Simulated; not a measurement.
Calculated ¹³⁷Ba NMR of the central transition for Ba2YB2ClO6

Cell: a Materials Project structure (computed, not necessarily an observed phase), atoms as given.

Space group P2_1/m (No. 11); a = 6.5005, b = 5.3614, c = 11.4912 Å, β = 95.78°.

| site | Wyckoff | site symmetry | x | y | z |
| --- | --- | --- | --- | --- | --- |
| Ba1 | 2e | m | 0.0979 | 0.2500 | 0.2059 |
| Ba3 | 2e | m | 0.3383 | 0.2500 | 0.5744 |
| Y | 2e | m | 0.3430 | 0.2500 | 0.9120 |
| B7 | 2e | m | 0.3712 | 0.7500 | 0.7249 |
| B9 | 2e | m | 0.7861 | 0.2500 | 0.9273 |
| Cl | 2e | m | 0.8480 | 0.2500 | 0.5855 |
| O13 | 4f | 1 | 0.2860 | 0.9717 | 0.7616 |
| O17 | 4f | 1 | 0.6720 | 0.0308 | 0.9342 |
| O21 | 2e | m | 0.9890 | 0.2500 | 0.9070 |
| O23 | 2e | m | 0.5204 | 0.7500 | 0.6468 |

One atom of each set is listed.

The numbers come from a DFT calculation (r2SCAN, plane waves and PAW, scalar-relativistic, 500 eV cutoff, Γ-centred 4×5×2 k-points, Fermi–Dirac smearing 0.02 eV).

¹³⁷Ba has I = 3/2 and Q = 236.0 mb (Pyykkö 2018); at 35.2 T its Larmor frequency is ν₀ = 167.7 MHz (from the bare nuclear moment; shielding lowers the observed one by a per cent or two). Only the quadrupole interaction is simulated: positions count from each site's isotropic chemical shift, and shift anisotropy, dipolar and J coupling are left out.

(1) Give C_Q, η, the quadrupolar product P_Q = |C_Q|(1 + η²/3)^½, the second-order isotropic shift and the breadth of the pattern (static powder) for each Ba site.

## Answers

(1) 

| site | first shell | C_Q (MHz) | η | P_Q (MHz) | δ_QIS (ppm) | breadth (kHz) |
| --- | --- | --- | --- | --- | --- | --- |
| Ba1 | 8 O at 2.75–3.44 Å, 2 Cl at 3.59 Å; also 4 B at 3.21–3.46 Å | -75.4 | 0.94 | 85.8 | -6544 | 8222 |
| Ba3 | 5 O at 2.67–3.01 Å, 4 Cl at 3.20–3.40 Å; also 2 B at 3.19 Å | -79.3 | 0.67 | 85.1 | -6436 | 7865 |

δ_QIS = −(ν_Q²/30ν₀²)[I(I+1) − 3/4](1 + η²/3) × 10⁶ ppm with ν_Q = 3|C_Q|/[2I(2I−1)]; it falls as 1/B₀² in ppm, and the breadth as 1/B₀ in kHz.

With ν_Q/ν₀ up to 0.24, terms beyond second order are no longer negligible.

The largest force is 0.4 eV/Å, so the atoms aren't at the calculated equilibrium and relaxing them would move these values. Without spin–orbit coupling (the program notes it for Ba) the gradients can shift by some per cent, and by up to a factor of two, as the program warns.

Hardware: 1 thread of Arm Neoverse V1 (aarch64; 8 cores open to the job, memory cap 2.5 GiB, no GPU), a shared host with a load of 0.5 a core. Wall time 2.8 min, CPU time 2.8 min, peak memory 1.7 GiB.
